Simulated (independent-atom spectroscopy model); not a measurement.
X-ray reflectivity of CeO₂ / Sc / NbN / Ni / GaN

Model calculation of the specular X-ray reflectivity by Parratt recursion with Névot-Croce roughness and Henke factors; no beam divergence or background; θ is the grazing angle of incidence, not 2θ. Photon energy 6930.3 eV; layers from the top.

```csv
layer,density (g/cm³),thickness (nm),roughness of its top (nm)
CeO₂,6.86,11.3,0.76
Sc,2.81,5.39,0.48
NbN,7.44,4.9,0.72
Ni,7.67,2.14,0.43
GaN,6.15,substrate,0.71
```

(θ (°), log₁₀ R): (0.100, -0.04), (0.150, -0.07), (0.200, -0.10), (0.250, -0.13), (0.300, -0.19), (0.350, -0.34), (0.400, -0.68), (0.450, -0.54), (0.500, -0.82), (0.550, -1.62), (0.600, -2.65), (0.650, -1.74), (0.700, -1.74), (0.750, -1.98), (0.800, -2.29), (0.850, -2.69), (0.900, -3.16), (0.950, -3.05), (1.000, -2.94), (1.050, -3.25), (1.100, -4.33), (1.150, -3.37), (1.200, -2.96), (1.250, -2.93), (1.300, -3.18), (1.350, -3.74), (1.400, -4.95), (1.450, -4.53), (1.500, -4.07), (1.550, -3.86), (1.600, -3.79), (1.650, -3.89), (1.700, -4.23), (1.750, -5.03), (1.800, -6.19), (1.850, -5.15), (1.900, -5.28), (1.950, -6.26), (2.000, -5.38), (2.050, -4.88), (2.100, -4.76), (2.150, -4.86), (2.200, -5.13), (2.250, -5.53), (2.300, -5.89), (2.350, -5.82), (2.400, -5.59), (2.450, -5.46), (2.500, -5.47), (2.550, -5.60), (2.600, -5.85), (2.650, -6.21), (2.700, -6.60), (2.750, -6.83), (2.800, -6.80), (2.850, -6.70), (2.900, -6.64), (2.950, -6.61), (3.000, -6.60), (3.050, -6.61)

The reflectivity stays below one half from 0.35° on. Away from its ends the grid shows 9 minima deeper than 0.02 in log₁₀ R, and log₁₀ R is -6.6 at 3.05°.
